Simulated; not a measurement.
**Settings compared: TiBe2**

Run with:

```bash
dft run input.yaml --threads 1 --pin off --max-ram 2560MiB --backend cpu --events-out ev --progress --plain --runs-dir out
```

Input:

```yaml
crystal:
  lattice:
    - [4.6353399, 0.0, 0.0]
    - [0.0, 4.6353399, 0.0]
    - [0.0, 0.0, 3.13675672]
  atoms:
    - { symbol: Ti, position: [0.0, 0.0, 0.0] }
    - { symbol: Ti, position: [0.5, 0.5, 0.5] }
    - { symbol: Be, position: [0.3052, 0.3052, 0.0] }
    - { symbol: Be, position: [0.1948, 0.8052, 0.5] }
    - { symbol: Be, position: [0.6948, 0.6948, 0.0] }
    - { symbol: Be, position: [0.8052, 0.1948, 0.5] }
  symmetry: { tolerance: 0.0003 }
kpoints:
  mp_grid: { grid: [4, 4, 6], shift: [0, 0, 0] }
magnetization:
  spin_polarized: false
scf:
  occupations: { method: fermi_dirac }
hamiltonian:
  pseudopotentials: { kind: paw }
  xc: r2scan
basis:
  ecutwfc: 500
output:
  forces: true
  stress: true
  eigenvalues: true
```

Origin of the cell: a known structure type with other elements, at an estimated volume, so it need not be a known compound.

The smearing width isn't typed, so it takes its default of 0.1 eV.

Output of this run (shortened):

```
Pseudopotentials: kind: paw
Pseudopotential: Ti, paw, valence charge 12, recommended cutoff 500 eV (meta_gga), Ti.paw
Pseudopotential: Be, paw, valence charge 2, recommended cutoff 500 eV (meta_gga), Be.paw
Functional definition: r2SCAN
  exchange = r2scan_x(k0 = k0, k1 = k1, a1 = a1)
  correlation = r2scan_c
Crystal: 6 atoms, lattice volume = 67.398 Å³
Basis set: ecut = 500 eV, 1695 PW (Γ), exchange–correlation on 144×144×96 points (64 copies of the dense FFT grid, shifted against one another)
Bands: 22, of which v1, the nominal top of the filled ones, is band 16 counted from 1 (15 counted from 0)
Symmetry: 16 space group operations
Space group: P42/mnm (ITA 136), of the structure as read, at distance tolerance 1.2e-3 Å
[… 7 lines left out …]
Initial density: superposition of atomic densities (neutral atoms: chi_scale 0, normalization atom), corrected by the library's trained network
Functional: x = r2scan, c = r2scan; τ floored in thin density (d = 2e-4 eV/Å³)
SCF iter   1: F=—  HF=-5367.752318 eV  Δρ=2.14e-2  dr2=2.24e-1  dr2_τ=2.78e-1
SCF iter   2: F=—  HF=-5367.969934 eV  Δρ=1.26e-2  dr2=6.08e-2  dr2_τ=2.23e-3
SCF iter   3: F=—  HF=-5367.978841 eV  Δρ=2.35e-3  dr2=3.86e-3  dr2_τ=2.97e-4
SCF iter   4: F=—  HF=-5367.979441 eV  Δρ=9.69e-4  dr2=5.53e-4  dr2_τ=2.99e-5
SCF iter   5: F=—  HF=-5367.979569 eV  Δρ=3.89e-4  dr2=1.43e-4  dr2_τ=5.43e-6
SCF iter   6: F=—  HF=-5367.979576 eV  Δρ=1.11e-4  dr2=1.10e-5  dr2_τ=2.06e-7
SCF iter   7: F=—  HF=-5367.979585 eV  Δρ=4.61e-5  dr2=1.04e-6  dr2_τ=5.37e-8
SCF iter   8: F=-5367.979587 eV  HF=-5367.979587 eV  Δρ=7.72e-6  dr2=2.71e-8  dr2_τ=7.67e-10
SCF 1 converged in 8 iterations: F = -5367.979587 eV  dr2 = 2.71e-8
SCF converged after 8 iterations
Free energy (F): -5367.979587 eV
Harris-Foulkes:  -5367.979587 eV  (|F-HF|=8.46e-8)
Internal energy: -5367.838513 eV  (E = F + TS)
E sigma→0 (E₀):  -5367.909050 eV
Entropy (-TS):   -0.141073 eV (-23.512 meV/atom)
Fermi energy:    9.776840 eV
--- Per-component energies (eV) ---
  E_band       = -353.168621
  E_kinetic    = 654.073604
  E_local      = -2265.411519  (includes V_loc(G=0)·N_el)
  E_nonlocal   = 51.971896
  E_hartree    = 962.862661
  E_xc         = -263.838115
  E_vxc        = -359.735657  (∫ρ·V_xc dr)
  E_paw        = -2368.447866  (= ΣΔE_a)
  E_vpaw       = -382.987530  (= ΣTr[D̂ρ^β])
  E_aug_tail   = 0.000212  (compensation charges beyond the density's cutoff)
  E_vtau       = 23.192150  (kinetic-family band-sum trace: ∫τ·v_τ [+ j·A + Jᵃ·Aᵃ] dr)
  E_ewald      = -2138.494364
  E_core_change = -0.555022  (= ΣΔE_core)
  E_smearing   = -0.141073  (= −TS)
  Σ components = -5367.979587   (vs F -5367.979587, Δ=0.00e0)
--- Forces (eV/Å), atoms counted from 1 ---
  atom   1  Ti     0.000000    -0.000000     0.000000
  atom   2  Ti     0.000000     0.000000     0.000000
  atom   3  Be     0.284107     0.284107     0.000000
  atom   4  Be    -0.284107     0.284107     0.000000
  atom   5  Be    -0.284107    -0.284107     0.000000
  atom   6  Be     0.284107    -0.284107     0.000000
  max |Σ_I F_I| component: 5.55e-17 eV/Å
--- Stress (GPa, compression-positive) ---
       33.134554       0.000000       0.000000
        0.000000      33.134554       0.000000
        0.000000       0.000000      71.497873
  P = ⅓ Tr σ = 45.9223 GPa (459.223 kbar)
```

The same input was run again with these changes:

1. `scf.n_extra_bands` default → 8; `crystal.symmetry` { tolerance: 0.0003 } → { detect: false }
2. `kpoints.mp_grid.grid` [4, 4, 6] → [1, 1, 2]; typed moments: none
3. `scf.occupations.method` fermi_dirac → tetrahedron
4. `scf.n_extra_bands` default → 16; `kpoints.mp_grid.grid` [4, 4, 6] → [1, 1, 2]

```tsv
run	end	SCF iterations	P (GPa)	max force component (eV/Å)	moment (μB)	ΔE(σ→0) (meV/atom)
base	converged	8	45.92	0.284	–	0
1	converged	9	45.92	0.284	–	0.00
2	converged	9	42.28	0.581	–	248.67
3	converged	8	45.97	0.303	–	1.48
4	converged	9	42.28	0.581	–	248.67
```

Energies are compared only where functional, datasets, charge and starting cell are the same.

Not properties of the system: run 2 (too coarse or loose: `kpoints.mp_grid.grid` = [1, 1, 2]), run 4 (too coarse or loose: `kpoints.mp_grid.grid` = [1, 1, 2]).

Caveats of the base run: no moments, though an odd count or open d shells may carry them; the given cell is far from equilibrium, with atoms too close or a volume far off; the k mesh is coarse if the cell is a metal.

Run 3: forces and stress under tetrahedra may miss the slope of the energy.

Time of the base run: 5.9 s on 1 thread of Intel(R) Xeon(R) Platinum 8488C (Sapphire Rapids), with other jobs on the host, peak memory 0.55 GiB, from the program's own first density.
